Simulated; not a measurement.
SnMo2N:
```cif
data_Mo4N2Sn2
_chemical_formula_sum 'Sn2 Mo4 N2'
_space_group_name_H-M_alt 'P63/mmc'
_space_group_IT_number 194
_space_group_name_Hall '-P 6c 2c'
_cell_length_a 3.21783
_cell_length_b 3.21783
_cell_length_c 12.92241
_cell_angle_alpha 90.000
_cell_angle_beta 90.000
_cell_angle_gamma 120.000
loop_
_atom_site_label
_atom_site_type_symbol
_atom_site_symmetry_multiplicity
_atom_site_Wyckoff_symbol
_atom_site_fract_x
_atom_site_fract_y
_atom_site_fract_z
_atom_site_occupancy
Sn1 Sn 2 d 0.66667 0.33333 0.25000 1
Mo1 Mo 4 f 0.33333 0.66667 0.07650 1
N1 N 2 a 0.00000 0.00000 0.00000 1
```

Relaxed with PBEsol.

**Question.** Which orbitals make up the states near the Fermi level in PBEsol in a plane-wave PAW code?

**Answer.** Within 0.5 eV of the Fermi level: Mo 4d 83 %, Sn 5p 8 %. Projections are on Löwdin-orthogonalised atomic valence shells; empty p or d shells of many metals are not among them.

**Question.** Tabulate the density of states.

**Answer.** States/eV per cell of 8 atoms, in 0.25 eV bins, energy from the Fermi level.

| E (eV) | total | Mo 4d | N 2p | Sn 5p |
|---|---|---|---|---|
| -7.85 | 4.20 | 1.37 | 1.66 | 0.29 |
| -7.60 | 4.64 | 1.47 | 2.00 | 0.26 |
| -7.35 | 7.67 | 2.70 | 3.55 | 0.23 |
| -7.10 | 10.20 | 3.48 | 4.65 | 0.22 |
| -6.85 | 7.73 | 2.78 | 4.17 | 0.13 |
| -6.60 | 4.68 | 1.43 | 2.32 | 0.15 |
| -6.35 | 3.24 | 0.84 | 1.67 | 0.10 |
| -6.10 | 5.57 | 1.45 | 3.43 | 0.12 |
| -5.85 | 4.15 | 0.98 | 2.94 | 0.04 |
| -5.60 | 0.00 | 0.00 | 0.00 | 0.00 |
| -5.35 | 0.00 | 0.00 | 0.00 | 0.00 |
| -5.10 | 0.21 | 0.04 | 0.00 | 0.15 |
| -4.85 | 0.68 | 0.14 | 0.03 | 0.45 |
| -4.60 | 1.67 | 0.48 | 0.10 | 0.95 |
| -4.35 | 2.73 | 1.25 | 0.10 | 1.11 |
| -4.10 | 6.72 | 5.23 | 0.09 | 0.94 |
| -3.85 | 7.43 | 5.38 | 0.15 | 1.44 |
| -3.60 | 5.64 | 3.38 | 0.20 | 1.63 |
| -3.35 | 8.43 | 4.37 | 0.34 | 3.08 |
| -3.10 | 6.18 | 3.60 | 0.26 | 1.90 |
| -2.85 | 2.27 | 1.66 | 0.07 | 0.42 |
| -2.60 | 2.29 | 1.95 | 0.03 | 0.24 |
| -2.35 | 3.54 | 3.21 | 0.03 | 0.23 |
| -2.10 | 2.15 | 1.56 | 0.10 | 0.38 |
| -1.85 | 4.34 | 3.14 | 0.19 | 0.77 |
| -1.60 | 4.70 | 3.56 | 0.21 | 0.72 |
| -1.35 | 3.00 | 2.30 | 0.17 | 0.39 |
| -1.10 | 2.84 | 2.18 | 0.17 | 0.35 |
| -0.85 | 4.27 | 3.46 | 0.22 | 0.37 |
| -0.60 | 6.24 | 5.07 | 0.37 | 0.50 |
| -0.35 | 7.40 | 6.12 | 0.42 | 0.54 |
| -0.10 | 5.92 | 4.97 | 0.29 | 0.42 |
| 0.15 | 4.84 | 4.00 | 0.22 | 0.43 |
| 0.40 | 3.59 | 2.99 | 0.10 | 0.34 |
| 0.65 | 4.07 | 3.28 | 0.08 | 0.42 |
| 0.90 | 4.06 | 3.17 | 0.12 | 0.44 |
| 1.15 | 6.05 | 4.55 | 0.35 | 0.63 |
| 1.40 | 8.23 | 6.41 | 0.37 | 0.81 |
| 1.65 | 6.91 | 5.02 | 0.33 | 0.87 |
| 1.90 | 7.13 | 4.79 | 0.65 | 0.83 |
| 2.15 | 6.34 | 3.94 | 0.71 | 0.60 |
| 2.40 | 6.98 | 4.20 | 0.81 | 0.67 |
| 2.65 | 8.07 | 4.82 | 0.92 | 0.72 |
| 2.90 | 6.09 | 3.45 | 0.95 | 0.59 |
| 3.15 | 7.02 | 3.90 | 1.13 | 0.66 |
| 3.40 | 5.46 | 2.87 | 1.04 | 0.66 |
| 3.65 | 5.78 | 2.85 | 1.27 | 0.73 |
| 3.90 | 5.97 | 2.50 | 0.98 | 0.87 |
| 4.15 | 5.20 | 1.88 | 0.83 | 0.70 |
| 4.40 | 4.02 | 1.37 | 0.54 | 0.70 |
| 4.65 | 4.35 | 1.35 | 0.51 | 0.90 |

Space group P6_3/mmc. The start of the workflow was typed in or built on a structure type; neither database checked (COD, Materials Project) lists it. Whether it is the stable phase at ambient conditions was not checked. The cell was relaxed with PBEsol under the symmetry of its start; its stability against distortions is not shown here. The workflow began spin-polarised and lost its moments. Scalar-relativistic: spin–orbit coupling is off unless named, which matters more the heavier the elements.

Potentials: the earlier of the program's two PAW sets. The files were generated under PBE; for other functionals the program regenerates the frozen cores, and for LDA and PBEsol the local potential too.
